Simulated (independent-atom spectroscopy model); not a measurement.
X-ray reflectivity of CeO₂ / SiO₂

Calculated: specular X-ray reflectivity by Parratt recursion with Névot-Croce roughness and Henke factors; no beam divergence or background; θ is the grazing angle of incidence, not 2θ. Photon energy 10000 eV; layers from the top.

```tsv
layer	density (g/cm³)	thickness (nm)	roughness of its top (nm)
CeO₂	6.55	3.88	0.45
SiO₂	2.2	substrate	0.68
```

(θ (°), log₁₀ R): (0.100, -0.04), (0.150, -0.07), (0.200, -0.46), (0.250, -0.74), (0.300, -0.96), (0.350, -1.17), (0.400, -1.36), (0.450, -1.56), (0.500, -1.76), (0.550, -1.96), (0.600, -2.18), (0.650, -2.41), (0.700, -2.66), (0.750, -2.92), (0.800, -3.21), (0.850, -3.52), (0.900, -3.81), (0.950, -4.02), (1.000, -4.09), (1.050, -4.07), (1.100, -4.04), (1.150, -4.02), (1.200, -4.04), (1.250, -4.07), (1.300, -4.13), (1.350, -4.21), (1.400, -4.31), (1.450, -4.43), (1.500, -4.56), (1.550, -4.71), (1.600, -4.87), (1.650, -5.03), (1.700, -5.19), (1.750, -5.34), (1.800, -5.46), (1.850, -5.57), (1.900, -5.65), (1.950, -5.71), (2.000, -5.77), (2.050, -5.84)

The reflectivity stays below one half from 0.2° on. Away from its ends the grid shows 1 minimum deeper than 0.02 in log₁₀ R, and log₁₀ R is -5.8 at 2.05°.
